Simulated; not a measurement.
Phonons of a relaxed structure of PbSe by density-functional perturbation theory (low response-accuracy setting, no LO–TO term) at Γ and zone-boundary points with q components 0 or ½ of the primitive reciprocal vectors. These are PBE (plane waves to 420 eV, PAW, scalar-relativistic) values and carry that method's errors. Γ-centred k-mesh 8×8×8, Fermi–Dirac smearing 0.05 eV. The values are rounded to 5 cm⁻¹; in metals and narrow-gap cells they move by 10 % and more with mesh and smearing.

```
CELL_PARAMETERS angstrom
      0.00000     3.10870     3.10870
      3.10870     0.00000     3.10870
      3.10870     3.10870     0.00000
ATOMIC_POSITIONS crystal
  Pb 0.00000 0.00000 0.00000
  Se 0.50000 0.50000 0.50000
```

Space group Fm-3m (No. 225), rock salt type.

```tsv
q	wavenumbers (cm⁻¹; i marks imaginary)
Γ	0 (×3), 25 (×3)
L (½, 0, 0)	50 (×2), 95, 115 (×2), 135
X (½, ½, 0)	30 (×2), 40, 65 (×2), 75
```

What do these wavenumbers say about the structure?

No instability shows at these points (nothing beyond 15i cm⁻¹, the threshold used here). Other wavevectors were not sampled, so this does not prove stability.

No spin polarisation in the result.
